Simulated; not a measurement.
## PaAs₃ (AuCu3-type structure)

Method: PBE+U (U_eff = 3 eV on Pa 5f), scalar-relativistic; collinear spin; PAW, 420 eV, Γ-centred 6×6×6 mesh, 0.05 eV Gaussian smearing. The datasets are the program's generated set soft_2.

Space group Pm-3m (No. 221). a = 4.390 Å, b = 4.390 Å, c = 4.390 Å, α = 90.00°, β = 90.00°, γ = 90.00°
| atom | site | symmetry | x | y | z |
| --- | --- | --- | --- | --- | --- |
| Pa | 1a | m-3m | 0.0000 | 0.0000 | 0.0000 |
| As | 3c | 4/mm.m | 0.0000 | 0.5000 | 0.5000 |

The structure was built from a prototype; whether the compound forms in it isn't claimed.

Magnetic state: ferromagnetic, site spin moments Pa 0.88 μB.

Q: Which orbitals carry the states at the Fermi level, and how many states are there?

A: Within 0.1 eV of it: As 4p 59 %, Pa 5f 24 %, Pa 6d 12 % (shares among the projected shells). The density of states at the Fermi level is about 1.5 states/eV per cell, averaged over 0.3 eV.

Density of states (tetrahedra, averaged over 0.5 eV; states/eV per cell of 4 atoms; energy in eV from the Fermi level; projections on Löwdin-orthogonalised atomic orbitals, summed over sites):

```
    E  total  As 4p  Pa 5f up  Pa 5f down  Pa 6d up  Pa 6d down
-6.10    0.2    0.2       0.0         0.0       0.0         0.0
-5.60    1.6    1.1       0.0         0.0       0.1         0.1
-5.10    1.4    1.0       0.0         0.0       0.1         0.1
-4.60    2.3    1.7       0.0         0.0       0.2         0.2
-4.10    3.5    2.5       0.0         0.0       0.4         0.4
-3.60    3.6    2.4       0.1         0.0       0.4         0.4
-3.10    2.7    1.8       0.1         0.0       0.3         0.2
-2.60    1.0    0.6       0.1         0.0       0.1         0.1
-2.10    2.5    1.5       0.4         0.1       0.2         0.2
-1.60    3.3    1.7       0.9         0.2       0.2         0.2
-1.10    2.7    1.4       0.7         0.1       0.1         0.1
-0.60    2.2    1.3       0.3         0.2       0.1         0.1
-0.10    1.7    1.0       0.2         0.1       0.1         0.1
 0.40    1.9    1.0       0.3         0.2       0.1         0.1
 0.90    3.2    1.2       0.8         0.3       0.5         0.3
 1.40    9.4    1.2       5.2         1.3       0.7         0.6
 1.90   11.6    1.2       3.0         5.7       0.5         0.6
 2.40    7.6    1.7       1.0         2.8       0.8         0.7
 2.90    7.1    2.5       0.3         2.1       0.7         0.8
 3.40    2.2    0.6       0.2         0.2       0.4         0.3
 3.90    2.2    0.6       0.1         0.2       0.3         0.5
```

Open d and f shells can converge to several self-consistent states; this is the one that the run reached. For elements this heavy, spin–orbit coupling would shift levels and gaps; it isn't included here. Site moments are of spin, integrated over atomic spheres. A U this large suits insulating oxides and halides; in metallic or weakly ionic compounds it tends to overlocalise the f shell and to swell the cell, often by several per cent. Moments, order and f weight that it makes in a metal aren't predictions.

Run time: the run behind this (4 atoms in its input, 2 SCF iterations) took 25 s of wall time on 2 threads of Arm Neoverse V1, with a peak memory of 0.73 GiB. The command was `dft run input.yaml --threads 2 --pin off --max-ram 3072MiB --backend cpu --events-out ev --progress --plain --runs-dir out`. The host was shared, and the program was a development build.
